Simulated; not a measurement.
Values for one crystal, relaxed and computed with an electronic-structure code at the PBE level (PAW); other levels are named.

| Item | Result |
|---|---|
| Volume per atom | 20.40 Å³ |
| Electronic character | metallic (no gap) |
| Formation energy from the elements (no fitted shifts) | 0.17 eV/atom |
| Bulk modulus (Birch–Murnaghan fit) | 126 GPa |
| Pressure derivative B′ | 5.3 |
| Density of states at the Fermi level | 0.42 states/eV per atom (mean over ±0.08 eV) |
| Gap with spin–orbit coupling | none (metallic) |

### Question
Which compound is it?
A) InAs, CsCl type
B) BeS, CsCl type
C) CdTe, P-6m2 (Cd on 1a, Te on 1f)
D) TePt, CsCl type

### Answer
D, TePt, CsCl type

Space group Pm-3m (CsCl type). The start of the workflow was typed in or built on a structure type; neither database checked (COD, Materials Project) lists it. COD files the formula under space group No. 166, 194. Whether it is the stable phase at ambient conditions was not checked. The PBE relaxation kept the symmetry of its start; whether a distortion lowers the energy is not shown. No spin polarisation was allowed. Its formation energy is positive at this level, so the cell may be metastable or incomplete. The references are the lowest solids computed at this level, not always the standard phases. Spin–orbit coupling is left out wherever it is not named.

Potentials: the later of the program's two PAW sets.
